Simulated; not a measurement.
According to plane-wave PAW r²SCAN, La in the fcc (Cu type) structure (Fm-3m) relaxes to a = 5.278 Å.

Electronic character: metallic (no gap). Gap from r²SCAN with spin–orbit coupling: none (metallic).

The relaxed-ion elastic constants in GPa are C11 = 32.0, C12 = 18.1, C44 = 17.1. The elastic constants imply a Debye temperature near 137 K.

This is a known high-temperature phase of the composition, computed here at zero pressure and temperature. The r²SCAN relaxation kept the symmetry of its start; whether a distortion lowers the energy is not shown. As this level gives no gap, shear constants depend on the k-mesh and smearing (Fermi–Dirac, 0.1 eV here). Scalar-relativistic: spin–orbit coupling is off unless named, which matters more the heavier the elements.

Potentials: the later of the program's two PAW sets.
